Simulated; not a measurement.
A starting guess for InAs:

```xyz
4
Lattice="4.2924 0.0000 0.0000 -2.1462 3.7174 0.0000 0.0000 0.0000 7.0300" Properties=species:S:1:pos:R:3 pbc="T T T"
In     2.1462     1.2391     0.0000
In     0.0000     2.4782     3.5150
As     2.1462     1.2391     4.3952
As     0.0000     2.4782     0.8802
```

**Question.** What pressure does the unnamed program at the PBEsol level (PAW) find here?

**Answer.** 0.3 GPa.

**Question.** Cell and atoms are relaxed under the start's symmetry. What changes?

**Answer.** The volume grows by 0.5 % and the energy changes by 0 meV/atom; space group P6_3mc. Structure at the end of this first relaxation, on a coarse k-mesh:
```xyz
4
Lattice="4.2957 0.0000 0.0000 -2.1478 3.7202 0.0000 0.0000 0.0000 7.0573" Properties=species:S:1:pos:R:3 pbc="T T T"
In     2.1478     1.2401    -0.0017
In     0.0000     2.4801     3.5269
As     2.1478     1.2401     4.4140
As     0.0000     2.4801     0.8853
```

The cell is a constructed one: a structure type filled with these elements; the Crystallography Open Database copy checked does not list it. It is not the phase usual at ambient conditions (space group No. 216). Symmetry was held in the PBEsol relaxation; its stability against distortions is not shown here.

Potentials: the later of the program's two PAW sets.
